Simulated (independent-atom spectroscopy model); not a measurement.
## MoPb₃Cl₂O₅: electron backscattering and penetration

Material: MoPb₃Cl₂O₅, density 6.77 g/cm³ (from a DFT-relaxed cell). Monte Carlo simulation with 6000 electron tracks, free-atom Dirac elastic cross sections and the Joy-Luo stopping power; no straggling, secondaries or channelling.

Beam tilt 60° from the normal.

```
beam (keV)  backscatter coefficient  mean exit energy / beam energy  depth holding 99 % of tracks (nm)  median deposition depth (nm)  radius holding 90 % of exits (nm)
        10                     0.57                            0.80                                440                           110                                250
        25                     0.59                            0.82                               1900                           490                               1100
        30                     0.60                            0.83                               2500                           670                               1400
```

Run: 1.2 s of CPU time on 1 thread of Intel(R) Xeon(R) Processor @ 2.60GHz (shared host), peak memory 0.87 GiB.
